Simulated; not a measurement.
HfC:
```cif
data_CHf
_chemical_formula_sum 'Hf1 C1'
_space_group_name_H-M_alt 'P 1'
_space_group_IT_number 1
_cell_length_a 3.25749
_cell_length_b 3.25749
_cell_length_c 3.25749
_cell_angle_alpha 60.000
_cell_angle_beta 60.000
_cell_angle_gamma 60.000
loop_
_space_group_symop_operation_xyz
  'x, y, z'
loop_
_atom_site_label
_atom_site_type_symbol
_atom_site_fract_x
_atom_site_fract_y
_atom_site_fract_z
_atom_site_occupancy
Hf1 Hf 0.00000 0.00000 0.00000 1
C1 C 0.50000 0.50000 0.50000 1
```

This is the PBEsol-relaxed structure.

All from PBEsol in a plane-wave PAW code, unless another level is named. Predict the Debye temperature from the elastic constants.

547 K.

Predict the elastic constants (relaxed ions, GPa).

C11 = 539, C12 = 103, C44 = 174.

Space group Fm-3m (rock salt). The cell was relaxed with PBEsol under the symmetry of its start. No spin polarisation was allowed. As this level gives no gap, shear constants depend on the k-mesh and smearing (Fermi–Dirac, 0.1 eV here). Scalar-relativistic: spin–orbit coupling is off unless named, which matters more the heavier the elements.

Potentials: the earlier of the program's two PAW sets. The files were generated under PBE; for other functionals the program regenerates the frozen cores, and for LDA and PBEsol the local potential too.
